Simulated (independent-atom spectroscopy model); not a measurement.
X-ray reflectivity of Bi₂Se₃ / TaN / Al₂O₃

Model calculation of the specular X-ray reflectivity by Parratt recursion with Névot-Croce roughness and Henke factors; no beam divergence or background; θ is the grazing angle of incidence, not 2θ. Photon energy 8047.8 eV; layers from the top.

```
 layer  density (g/cm³)  thickness (nm)  roughness of its top (nm)
Bi₂Se₃             6.76            12.8                       0.57
   TaN            12.52            28.4                       0.38
 Al₂O₃             3.95       substrate                       0.71
```

(θ (°), log₁₀ R): (0.070, -0.02), (0.090, -0.02), (0.110, -0.03), (0.130, -0.03), (0.150, -0.04), (0.170, -0.04), (0.190, -0.05), (0.210, -0.06), (0.230, -0.07), (0.250, -0.08), (0.270, -0.10), (0.290, -0.12), (0.310, -0.14), (0.330, -0.19), (0.350, -0.26), (0.370, -0.41), (0.390, -0.73), (0.410, -1.07), (0.430, -0.69), (0.450, -0.58), (0.470, -0.80), (0.490, -0.85), (0.510, -0.97), (0.530, -1.49), (0.550, -1.71), (0.570, -1.64), (0.590, -2.04), (0.610, -2.74), (0.630, -2.41), (0.650, -2.66), (0.670, -3.00), (0.690, -2.11), (0.710, -1.82), (0.730, -1.87), (0.750, -2.18), (0.770, -2.47), (0.790, -2.23), (0.810, -2.09), (0.830, -2.21), (0.850, -2.66)

The reflectivity stays below one half from 0.37° on. Away from its ends the grid shows 5 minima deeper than 0.02 in log₁₀ R, and log₁₀ R is -2.7 at 0.85°.
